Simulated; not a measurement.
# Computed properties of SnTeO3

SnTeO$_{3}$:
```yaml
crystal:
  lattice:
    - [3.26488, 1.88498, 4.74206]
    - [-3.26488, 1.88498, 4.74206]
    - [0.00000, -3.76996, 4.74206]
  atoms:
    - { symbol: Sn, position: [0.52998, 0.52998, 0.52998] }
    - { symbol: Sn, position: [0.02998, 0.02998, 0.02998] }
    - { symbol: Te, position: [0.81459, 0.81459, 0.81459] }
    - { symbol: Te, position: [0.31459, 0.31459, 0.31459] }
    - { symbol: O, position: [0.39240, 0.15561, 0.63451] }
    - { symbol: O, position: [0.63451, 0.39240, 0.15561] }
    - { symbol: O, position: [0.15561, 0.63451, 0.39240] }
    - { symbol: O, position: [0.13451, 0.65561, 0.89240] }
    - { symbol: O, position: [0.65561, 0.89240, 0.13451] }
    - { symbol: O, position: [0.89240, 0.13451, 0.65561] }
```

Space group R3c (No. 161); conventional cell a = b = 6.530 Å, c = 14.226 Å, α = β = 90.00°, γ = 120.00°.

Method: plane-wave PAW PBE. Structure relaxed to zero pressure with the same functional. Other levels are named where they apply.

### Cell and energy

```json
{
  "volume_per_atom": "17.51 Å³",
  "density": "5.58 g/cm³",
  "Formation energy from the elements (no fitted shifts)": "-0.98 eV/atom"
}
```

### Electronic structure

```json
{
 "band_gap": "2.44 eV (indirect)",
 "valence_band_maximum": "at Γ",
 "conduction_band_minimum": "on the S2–F line, 13 % of the way from S2 (k = 0.000, 0.401, -0.401 in fractions of the reciprocal vectors) (6 equivalent valleys)",
 "smallest_direct_gap_on_the_standard_path": "2.61 eV",
 "electron_effective_mass": "0.63, 1.2, 1.4 mₑ (principal values)",
 "Electron effective mass with spin–orbit coupling": "0.70, 0.90, 1.4 mₑ (principal values)",
 "hole_effective_mass": "1.3, 1.3, 4.1 mₑ (principal values)",
 "Hole effective mass with spin–orbit coupling": "1.3, 1.3, 4.1 mₑ (principal values)",
 "Gap with spin–orbit coupling": "2.37 eV"
}
```

### Mechanics

```json
{
 "Bulk modulus (Birch–Murnaghan fit)": "17.2 GPa",
 "Pressure derivative B′": "10.7"
}
```

The start of the workflow was typed in or built on a structure type; neither database checked (COD, Materials Project) lists it. Whether it is the stable phase at ambient conditions was not checked. The cell was relaxed with PBE under the symmetry of its start; its stability against distortions is not shown here. The volume moved by 33 % from the start of the relaxation. The references are the lowest solids computed at this level, not always the standard phases (solids in place of the gases). Scalar-relativistic: spin–orbit coupling is off unless named, which matters more the heavier the elements.

Potentials: the later of the program's two PAW sets.
